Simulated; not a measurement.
Si$_{2}$W in space group P6_222 (No. 180; Si on 6j, W on 3d), DFT-PBEsol with PAW potentials, all energies at zero smearing, with the estimated change up to a 700 eV cutoff added, with one set of potentials and settings (totals compare only within such a set). Cell of 9 atoms (6 Si, 3 W): -34505.136 eV.

```
element             reference phase  E (eV/atom)
-------  --------------------------  -----------
Si       Fd-3m, 2 atoms in the cell    -621.4938
W        Im-3m, 1 atoms in the cell  -10257.5790
```

Formation energy per atom, worked out: (-34505.136 − 6×(-621.4938) − 3×(-10257.5790))/9 = -0.382 eV/atom (-37 kJ per mol of atoms), at 0 K, without zero-point energy or fitted corrections.

The first step of the workflow began from a Materials Project structure, measured or hypothetical; the Crystallography Open Database copy checked does not list it. It is not the phase usual at ambient conditions (space group No. 139). The cell was relaxed with PBEsol under the symmetry of its start; of distortions, only those at the zone centre were tested. No spin polarisation was allowed. The references are the lowest solids computed at this level, not always the standard phases. Scalar-relativistic: spin–orbit coupling is off unless named, which matters more the heavier the elements.

Potentials: the earlier of the program's two PAW sets. The files were generated under PBE; for other functionals the program regenerates the frozen cores, and for LDA and PBEsol the local potential too.
